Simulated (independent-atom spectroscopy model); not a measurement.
# X-ray reflectivity of LiNbO₃ / SiO₂

Simulated: specular X-ray reflectivity by Parratt recursion with Névot-Croce roughness and Henke factors; no beam divergence or background; θ is the grazing angle of incidence, not 2θ. Photon energy 17479.3 eV; layers from the top.

```
 layer  density (g/cm³)  thickness (nm)  roughness of its top (nm)
LiNbO₃             4.26             3.9                       0.82
  SiO₂              2.2       substrate                       0.19
```

```
θ (°)  log₁₀ R
  0.1    -0.17
 0.15    -1.16
  0.2    -1.62
 0.25    -2.02
  0.3    -2.40
 0.35    -2.82
  0.4    -3.30
 0.45    -3.91
  0.5    -4.87
 0.55    -6.10
  0.6    -4.94
 0.65    -4.71
  0.7    -4.68
 0.75    -4.77
  0.8    -4.93
 0.85    -5.14
  0.9    -5.36
 0.95    -5.57
    1    -5.72
 1.05    -5.81
  1.1    -5.88
 1.15    -5.94
  1.2    -6.02
 1.25    -6.10
  1.3    -6.19
 1.35    -6.28
  1.4    -6.37
 1.45    -6.45
  1.5    -6.54
 1.55    -6.62
  1.6    -6.69
 1.65    -6.77
  1.7    -6.85
 1.75    -6.92
  1.8    -7.00
 1.85    -7.08
  1.9    -7.15
 1.95    -7.22
    2    -7.30
 2.05    -7.37
  2.1    -7.44
 2.15    -7.52
  2.2    -7.59
 2.25    -7.66
  2.3    -7.73
 2.35    -7.81
  2.4    -7.88
 2.45    -7.95
  2.5    -8.02
 2.55    -8.10
  2.6    -8.17
 2.65    -8.24
  2.7    -8.31
 2.75    -8.39
  2.8    -8.46
 2.85    -8.53
  2.9    -8.60
 2.95    -8.68
    3    -8.75
 3.05    -8.83
```

The reflectivity stays below one half from 0.15° on. Away from its ends the grid shows 1 minimum deeper than 0.02 in log₁₀ R, and log₁₀ R is -8.8 at 3.05°.
